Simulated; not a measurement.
MgIn$_{2}$O$_{4}$ (I-4), relaxed with PBE (plane waves, PAW): a = 4.8374 Å, b = 4.8374 Å, c = 9.9841 Å, α = 90.00°, β = 90.00°, γ = 90.00°.

- gap (eV) = 1.38
- ΔH_f (eV/atom) = -1.65
- B₀ by P(V) fit (GPa) = 65.4
- electron conductivity mass (mₑ) = 0.30

Problem. The same phase is relaxed and computed with PBEsol in the same code. What are the cell and these values now?

Solution. a = b = 4.771 Å, c = 9.896 Å, α = β = γ = 90.00°.

gap (eV): 1.40
ΔH_f (eV/atom): -1.65
B₀ by P(V) fit (GPa): 66.8
electron conductivity mass (mₑ): 0.29

Constructed cells (a structure type filled with these elements, in neither database checked): MgIn2O4, I-4 (In on 2b, In on 2d, Mg on 2a, O on 8g). Unstable at this level: MgIn2O4, I-4 (In on 2b, In on 2d, Mg on 2a, O on 8g) with PBEsol. All cells were relaxed under the symmetry of their starts (and spin orders); stability against distortions was not tested throughout. Spin–orbit coupling is left out wherever it is not named.

Potentials: the earlier of the program's two PAW sets. The files were generated under PBE; for other functionals the program regenerates the frozen cores, and for LDA and PBEsol the local potential too.

The program is a plane-wave DFT code.

Formation energies count from the lowest solids of the elements computed at the same level, not from gases.
